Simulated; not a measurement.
A starting guess for WS$_{2}$:

```xyz
6
Lattice="4.9001 0.0000 0.0000 0.0000 5.9806 0.0000 0.0000 0.0000 3.7335" Properties=species:S:1:pos:R:3 pbc="T T T"
W      0.0000     0.0000     0.0000
W      2.4501     2.9903     1.8667
S      0.9820     2.2648     0.0000
S      3.4321     0.7254     1.8667
S      1.4681     5.2551     1.8667
S      3.9182     3.7157     0.0000
```

**Question.** What pressure and largest force component does PBE in a plane-wave PAW code find here?

**Answer.** -8.1 GPa and 1.11 eV/Å.

**Question.** Cell and atoms are relaxed under the start's symmetry. What changes?

**Answer.** The volume shrinks by 5.7 % and the energy changes by -291 meV/atom; space group Pnnm. Structure at the end of this first relaxation, on a coarse k-mesh:
```xyz
6
Lattice="5.4042 0.0000 0.0000 0.0000 6.0289 0.0000 0.0000 0.0000 3.1679" Properties=species:S:1:pos:R:3 pbc="T T T"
W      0.0000     0.0000     0.0000
W      2.7021     3.0145     1.5840
S      1.1281     2.1111     0.0000
S      3.8302     0.9033     1.5840
S      1.5741     5.1256     1.5840
S      4.2762     3.9178     0.0000
```

The cell is a constructed one: a structure type filled with these elements; neither database checked (COD, Materials Project) lists it. It is not the phase usual at ambient conditions (space group No. 194). The cell was relaxed with PBE under the symmetry of its start; its stability against distortions is not shown here. No spin polarisation was allowed. Spin–orbit coupling is left out wherever it is not named.

Potentials: the later of the program's two PAW sets.
